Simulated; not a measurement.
CsSbF₆:
```xyz
8
Lattice="3.9376 2.2734 2.6967 -3.9376 2.2734 2.6967 0.0000 -4.5468 2.6967" Properties=species:S:1:pos:R:3 pbc="T T T"
Cs     0.0000     0.0000     4.0451
Sb     0.0000     0.0000     0.0000
F      2.4415    -1.9309     4.2802
F     -2.4415     1.9309     3.8099
F      0.4515     3.0799     4.2802
F     -0.4515    -3.0799     3.8099
F     -2.8930    -1.1489     4.2802
F      2.8930     1.1489     3.8099
```

Relaxed with r²SCAN. Special points in fractions of this cell's reciprocal vectors: Γ (0.000, 0.000, 0.000); L (0.500, 0.000, 0.000); T (0.500, -0.500, 0.500); P0 (0.401, -0.599, 0.401); P2 (0.401, 0.401, 0.401); F (0.500, -0.500, 0.000).

Problem. List the band energies nearest the valence-band maximum at these points for the unnamed program at the r²SCAN level (PAW).

Solution. In eV from the valence-band maximum; about four levels below and three above (degenerate sets whole), none deeper than 8.9 eV; points with the same levels are listed once.

```json
[
 {"k": "Γ", "below": "-0.38 -0.38 -0.25 -0.25 -0.06", "above": "6.39 11.20 11.45 11.45"},
 {"k": "L", "below": "-0.43 -0.12 -0.07 0.00", "above": "7.11 10.31 11.06"},
 {"k": "T", "below": "-0.54 -0.12 -0.04 -0.04", "above": "7.40 11.04 11.08 11.08"},
 {"k": "P0", "below": "-0.55 -0.10 -0.03 -0.03", "above": "7.36 11.22 11.22"},
 {"k": "F", "below": "-0.42 -0.18 -0.07 -0.04", "above": "7.17 11.26 11.39"}
]
```

Space group R-3. The first step of the workflow began from a Materials Project structure, measured or hypothetical; the Crystallography Open Database files this formula in space group No. 148, but the cells were not matched. Its standing as an ambient phase is unchecked. Symmetry was held in the r²SCAN relaxation; whether a distortion lowers the energy is not shown. Scalar-relativistic: spin–orbit coupling is off unless named, which matters more the heavier the elements.

Potentials: the later of the program's two PAW sets.
